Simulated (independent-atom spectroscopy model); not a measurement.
# Microprobe k-ratios of MgH₁₂Cl₂O₆

Material: MgH₁₂Cl₂O₆, density 1.562 g/cm³ (from a DFT-relaxed cell). k-ratios are calculated against notional pure-element standards by Monte Carlo with 8000 tracks; absorption is included, secondary fluorescence is not, and H to Be give no line. Absorption of lines under 1 keV comes from tables that are poor there, so their k-ratios are uncertain by tens of per cent; lines near an edge of the matrix are ill-defined too.

Beam 25 keV at normal incidence, take-off angle 40°.

```
 line  mass share (%)  k-ratio  k / mass fraction  escaping fraction  mean depth (nm)
Mg Kα            12.0   0.0545               0.46               0.35             2900
Cl Kα            34.9    0.273               0.78               0.80             2800
 O Kα            47.2    0.106               0.22               0.09             3000
```

Run: 0.86 s of CPU time on 1 thread of Intel(R) Xeon(R) Processor @ 2.60GHz (shared host), peak memory 0.87 GiB. The time includes the standards where they had not yet been cached.
